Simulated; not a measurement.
Li$_{3}$Sb (space group Fm-3m)

```
Li3Sb
1.0
    0.00000     3.27246     3.27246
    3.27246     0.00000     3.27246
    3.27246     3.27246     0.00000
Li Sb
3 1
Direct
  0.50000   0.50000   0.50000
  0.75000   0.75000   0.75000
  0.25000   0.25000   0.25000
  0.00000   0.00000   0.00000
```

Trigonal deformation path: ratio = (stretch along [111]) / (stretch normal to [111]), with the cubic cell at 1. The volume and the fractional atomic positions are held. The atoms could lower the energy by moving, so these are clamped-ion values.

The numbers are results of r2SCAN (plane waves to 500 eV, PAW, scalar-relativistic), not measurements. E is the zero-smearing estimate. Left out: 4 of 17 points, with atoms too close for the PAW data. Meshes differ from point to point; differences under 0.01 eV/atom mean nothing. k meshes: 11×11×11, 12×12×12, 13×13×13. Li3Sb was relaxed with its symmetry unable to fall. Spin-orbit coupling is left out, though Sb is heavy. ΔE is measured from the cubic cell at ratio 1.

Q: Give the computed ΔE (eV/atom) at ratio = 0.611, 0.669, 0.840, 0.897, 1.069, 1.183.

A: 
| ratio | ΔE (eV/atom) |
|---|---|
| 0.611 | 1.22 |
| 0.669 | 0.77 |
| 0.840 | 0.13 |
| 0.897 | 0.05 |
| 1.069 | 0.02 |
| 1.183 | 0.10 |

(A scan under strain: stresses follow from slopes of the energy per volume, elastic moduli from its curvatures.)
